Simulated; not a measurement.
An input:

Input:
```yaml
crystal:
  lattice:
    - [4.0988040612, 0.0, 0.0]
    - [0.0, 4.0988040612, 0.0]
    - [0.0, 0.0, 4.1329168001]
  atoms:
    - { symbol: Sr, position: [0.5, 0.5, 0.5355290368] }
    - { symbol: Hf, position: [0.0, 0.0, 0.9976858437] }
    - { symbol: O, position: [0.5, 0.0, 0.9631606052] }
    - { symbol: O, position: [0.0, 0.5, 0.9631606052] }
    - { symbol: O, position: [0.0, 0.0, 0.4844739091] }
kpoints:
  mp_grid: { grid: [7, 7, 7] }
  band_path:
    path:
      - [[0.0, 0.0, 0.0], [0.0, 0.5, 0.0], [0.5, 0.5, 0.0], [0.0, 0.0, 0.0], [0.0, 0.0, 0.5], [0.0, 0.5, 0.5], [0.5, 0.5, 0.5], [0.0, 0.0, 0.5]]  # Γ-X-M-Γ-Z-R-A-Z
      - [[0.0, 0.5, 0.0], [0.0, 0.5, 0.5]]  # X-R
      - [[0.5, 0.5, 0.0], [0.5, 0.5, 0.5]]  # M-A
      - [VBM, CBM]
    npoints: 12
basis: { xc_grid: 2 }
hamiltonian:
  xc: pbesol
  pseudopotentials: { kind: paw }
scf:
  n_extra_bands: 10
  convergence: { dr2_threshold: 0.0000000001 }
  occupations: { method: fixed }
checkpoint: { write: static.run }
output:
  forces: true
  stress: true
  eigenvalues: true
  cutoff_correction: 700 eV
  dos:
    e_range: [-15.0, 12.0]
    de: 0.05
    nscf_kmesh: { grid: [10, 10, 10] }
    projected: { site_lists: { cell: [Hf, O, Sr] } }
```

### Question
How many symmetry operations and irreducible k-points will the run report?

### Answer
8 operations, 40 of 343 k-points.

### Question
With a cutoff of 420 eV, how many plane waves at Γ?

### Answer
1357.

It took about 50 core-seconds (a rough figure) on shared server cores.

Space group P4mm. The first step of the workflow began from a Materials Project structure, measured or hypothetical; the Crystallography Open Database copy checked does not list it. COD files the formula under space group No. 62, 63, 221, so this cell is another polymorph or a model. Whether it is the stable phase at ambient conditions was not checked. Symmetry was held in the PBEsol relaxation; its stability against distortions is not shown here. The run is not spin-polarised. Scalar-relativistic: spin–orbit coupling is off unless named, which matters more the heavier the elements.

Potentials: the later of the program's two PAW sets.

The program is a plane-wave DFT code.
